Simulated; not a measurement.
## TiNi, first-principles data

TiNi:
```yaml
crystal:
  lattice:
    - [1.45168, -4.68571, 0.00000]
    - [1.45168, 4.68571, 0.00000]
    - [0.00000, 0.00000, 3.97483]
  atoms:
    - { symbol: Ti, position: [0.85777, 0.14223, 0.75000] }
    - { symbol: Ti, position: [0.14223, 0.85777, 0.25000] }
    - { symbol: Ni, position: [0.58524, 0.41476, 0.75000] }
    - { symbol: Ni, position: [0.41476, 0.58524, 0.25000] }
```

Space group Cmcm (No. 63); conventional cell a = 2.9034 Å, b = 9.3714 Å, c = 3.9748 Å, α = β = γ = 90.00°.

Method: plane-wave PAW r²SCAN. Structure relaxed to zero pressure with the same functional. Other levels are named where they apply.

**Cell and energy**

```json
{
 "volume_per_atom": "13.52 Å³",
 "density": "6.54 g/cm³",
 "Formation energy from the elements (no fitted shifts)": "-39 kJ/mol of atoms"
}
```

**Electronic structure**

```json
{
  "electronic_character": "metallic (no gap)",
  "Density of states at the Fermi level": "0.36 states/eV per atom (mean over ±0.08 eV)"
}
```

**Magnetism**

```json
{
 "magnetic_order": "non-magnetic (starting moments vanished)"
}
```

The start of the workflow was typed in or built on a structure type; neither database checked (COD, Materials Project) lists it. COD files the formula under space group No. 11, 147. Its standing as an ambient phase is unchecked. Symmetry was held in the r²SCAN relaxation; its stability against distortions is not shown here. The workflow began spin-polarised and lost its moments. Axis ratios of metals converge slowly with the k-mesh, so a and c are less sure than the volume. The references are the lowest solids computed at this level, not always the standard phases.

Potentials: the later of the program's two PAW sets.
